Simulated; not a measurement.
Input:

CdS:
```cif
data_Cd2S2
_chemical_formula_sum 'Cd2 S2'
_space_group_name_H-M_alt 'P 1'
_space_group_IT_number 1
_cell_length_a 4.19660
_cell_length_b 4.19660
_cell_length_c 6.82843
_cell_angle_alpha 90.000
_cell_angle_beta 90.000
_cell_angle_gamma 120.000
loop_
_space_group_symop_operation_xyz
  'x, y, z'
loop_
_atom_site_label
_atom_site_type_symbol
_atom_site_fract_x
_atom_site_fract_y
_atom_site_fract_z
_atom_site_occupancy
Cd1 Cd 0.66667 0.33333 0.00089 1
Cd2 Cd 0.33333 0.66667 0.50089 1
S1 S 0.66667 0.33333 0.62431 1
S2 S 0.33333 0.66667 0.12431 1
```

This is the PBE-relaxed structure.

Question: All from PBE in a plane-wave PAW code, unless another level is named. Predict the Born charges (a third of the trace).

Answer: Cd +2.21, S -2.21 e.

Question: Next, the Bader charges?

Answer: Cd +0.86, S -0.86 e.

Question: Predict the static dielectric constant ε0 (ions relaxed, cell fixed).

Answer: 9.80 (xx = yy), 10.6 (zz).

Space group P6_3mc (wurtzite). The PBE relaxation kept the symmetry of its start; phonons on a q-mesh show no instability. Scalar-relativistic: spin–orbit coupling is off unless named, which matters more the heavier the elements.

Potentials: the later of the program's two PAW sets.
